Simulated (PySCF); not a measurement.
A molecule has these computed properties:

```
Property                                                                                             Value
----------------------------------------------------------------------------------------------  ----------
mean static polarisability (PBE/def2-TZVPD, PySCF; gas phase, geometry PBE0-D3(BJ)/def2-SVP)    25.6 bohr³
highest occupied level (PBE/def2-TZVPD, PySCF; gas phase, geometry PBE0-D3(BJ)/def2-SVP)         -17.16 eV
orbital gap (B3LYP/def2-TZVPD, PySCF; gas phase, geometry PBE0-D3(BJ)/def2-SVP)                    7.42 eV
highest occupied level (B3LYP/def2-TZVPD, PySCF; gas phase, geometry PBE0-D3(BJ)/def2-SVP)       -18.92 eV
orbital gap (PBE/def2-TZVPD, PySCF; gas phase, geometry PBE0-D3(BJ)/def2-SVP)                      5.22 eV
mean static polarisability (B3LYP/def2-TZVPD, PySCF; gas phase, geometry PBE0-D3(BJ)/def2-SVP)  24.6 bohr³
```

Identify it.
(A) F3Ti+ (SMILES [F][Ti+]([F])[F])
(B) H4O2Ti (SMILES [OH][TiH2][OH])
(C) Cl3Ti+ (SMILES [Cl][Ti+]([Cl])[Cl])
(D) H3FTi (SMILES [F][TiH3])

A, F3Ti+ (SMILES [F][Ti+]([F])[F]). The others differ: H3FTi (SMILES [F][TiH3]) has highest occupied level -7.59 eV (PBE/def2-TZVPD, PySCF; gas phase, geometry PBE0-D3(BJ)/def2-TZVP) and mean static polarisability 45.6 bohr³ (PBE/def2-TZVPD, PySCF; gas phase, geometry PBE0-D3(BJ)/def2-TZVP); H4O2Ti (SMILES [OH][TiH2][OH]) has highest occupied level -6.69 eV (PBE/def2-TZVPD, PySCF; gas phase, geometry B3LYP-D3(BJ)/def2-TZVP) and highest occupied level -7.99 eV (B3LYP/def2-TZVPD, PySCF; gas phase, geometry B3LYP-D3(BJ)/def2-TZVP); Cl3Ti+ (SMILES [Cl][Ti+]([Cl])[Cl]) has mean static polarisability 70.9 bohr³ (PBE/def2-TZVPD, PySCF) and orbital gap 2.76 eV (PBE/def2-TZVPD, PySCF).
